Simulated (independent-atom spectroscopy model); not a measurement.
# X-ray reflectivity of Si₃N₄ / Si

Model calculation of the specular X-ray reflectivity by Parratt recursion with Névot-Croce roughness and Henke factors; no beam divergence or background; θ is the grazing angle of incidence, not 2θ. Photon energy 8047.8 eV; layers from the top.

```csv
layer,density (g/cm³),thickness (nm),roughness of its top (nm)
Si₃N₄,2.98,48.5,0.66
Si,2.33,substrate,0.31
```

(θ (°), log₁₀ R): (0.070, 0.00), (0.090, 0.00), (0.110, -0.01), (0.130, -0.01), (0.150, -0.01), (0.170, -0.01), (0.190, -0.01), (0.210, -0.02), (0.230, -0.03), (0.250, -0.10), (0.270, -0.90), (0.290, -0.78), (0.310, -1.45), (0.330, -1.23), (0.350, -1.41), (0.370, -1.91), (0.390, -1.73), (0.410, -1.73), (0.430, -2.11), (0.450, -2.29), (0.470, -2.08), (0.490, -2.17), (0.510, -2.55), (0.530, -2.62), (0.550, -2.42), (0.570, -2.50), (0.590, -2.86), (0.610, -2.96), (0.630, -2.73), (0.650, -2.76), (0.670, -3.08), (0.690, -3.29), (0.710, -3.04), (0.730, -3.00), (0.750, -3.25), (0.770, -3.58), (0.790, -3.37), (0.810, -3.23), (0.830, -3.39), (0.850, -3.77)

The reflectivity stays below one half from 0.27° on. Away from its ends the grid shows 8 minima deeper than 0.02 in log₁₀ R, and log₁₀ R is -3.8 at 0.85°.
